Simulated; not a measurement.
Here is the system:

ZnGa2O4:
```cif
data_Ga4O8Zn2
_chemical_formula_sum 'Zn2 Ga4 O8'
_space_group_name_H-M_alt 'P 1'
_space_group_IT_number 1
_cell_length_a 5.88886
_cell_length_b 5.88886
_cell_length_c 5.88886
_cell_angle_alpha 60.000
_cell_angle_beta 60.000
_cell_angle_gamma 60.000
loop_
_space_group_symop_operation_xyz
  'x, y, z'
loop_
_atom_site_label
_atom_site_type_symbol
_atom_site_fract_x
_atom_site_fract_y
_atom_site_fract_z
_atom_site_occupancy
Zn1 Zn 0.00000 0.00000 0.00000 1
Zn2 Zn 0.25000 0.25000 0.25000 1
Ga1 Ga 0.62500 0.62500 0.12500 1
Ga2 Ga 0.62500 0.12500 0.62500 1
Ga3 Ga 0.62500 0.62500 0.62500 1
Ga4 Ga 0.12500 0.62500 0.62500 1
O1 O 0.38660 0.84020 0.38660 1
O2 O 0.86340 0.86340 0.86340 1
O3 O 0.84020 0.38660 0.38660 1
O4 O 0.86340 0.86340 0.40980 1
O5 O 0.38660 0.38660 0.84020 1
O6 O 0.40980 0.86340 0.86340 1
O7 O 0.38660 0.38660 0.38660 1
O8 O 0.86340 0.40980 0.86340 1
```

This is the r²SCAN-relaxed structure.

All from r²SCAN in a plane-wave PAW code, unless another level is named. Estimate the Young's modulus.

228 GPa.

What about the elastic constants (relaxed ions, GPa)?

C11 = 271, C12 = 161, C44 = 119.

Space group Fd-3m (spinel). The cell was relaxed with r²SCAN under the symmetry of its start; of distortions, only those at the zone centre were tested.

Potentials: the later of the program's two PAW sets.
